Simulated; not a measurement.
Input:

Si₂W:
```yaml
crystal:
  lattice:
    - [0.00000, 3.93455, 4.45970]
    - [2.27860, 0.00000, 4.45970]
    - [2.27860, 3.93455, 0.00000]
  atoms:
    - { symbol: Si, position: [0.66407, 0.33593, 0.66407] }
    - { symbol: Si, position: [0.33593, 0.66407, 0.33593] }
    - { symbol: Si, position: [0.58593, 0.91407, 0.58593] }
    - { symbol: Si, position: [0.91407, 0.58593, 0.91407] }
    - { symbol: W, position: [0.00000, 0.00000, 0.00000] }
    - { symbol: W, position: [0.25000, 0.25000, 0.25000] }
```

This is the PBEsol-relaxed structure.

Q: All from the unnamed program at the PBEsol level (PAW), unless another level is named. Predict the highest zone-centre frequency.

A: 50.3 meV.

Q: Give the bulk modulus (Birch–Murnaghan fit).

A: 230 GPa.

Space group Fddd. A made-up cell: these elements were put on the sites of a structure type; neither database checked (COD, Materials Project) lists it. It is not the phase usual at ambient conditions (space group No. 139). The cell was relaxed with PBEsol under the symmetry of its start; its stability against distortions is not shown here. No spin polarisation was allowed. Spin–orbit coupling is left out wherever it is not named.

Potentials: the earlier of the program's two PAW sets. The files were generated under PBE; for other functionals the program regenerates the frozen cores, and for LDA and PBEsol the local potential too.
